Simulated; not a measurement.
LiF (rock salt, Fm-3m) at seven volumes, DFT-PBE with PAW potentials, scaled uniformly. One row is withheld.

```tsv
V (Å³/atom)	P (GPa)	gap on the k-mesh (eV)
7.659	7.70	9.69
7.911	4.72	9.38
8.164	?	?
8.416	-0.01	8.83
8.669	-1.88	8.58
8.921	-3.48	8.35
9.174	-4.85	8.13
```

Task: Fit the shown pressures and predict the withheld one.

Result: P = (3/2)B₀(x^(7/2) − x^(5/2))[1 + (3/4)(B′ − 4)(x − 1)] with x = (V₀/V)^(2/3). Least squares on the six rows gives V₀ = 8.415 Å³/atom, B₀ = 67.2 GPa, B′ = 4.17. At V = 8.164, x = 1.0204 and P = 2.17 GPa. The run itself gave 2.17 GPa.

Task: Do the same for the gap.

Result: A parabola in y = ln(V/V₀) gives E_g = 8.83 + (-8.6)y + (6)y² eV; at y = -0.0303 that is 9.10 eV. The run gave 9.09 eV.

Symmetry was held in the PBE relaxation.

Potentials: the later of the program's two PAW sets.
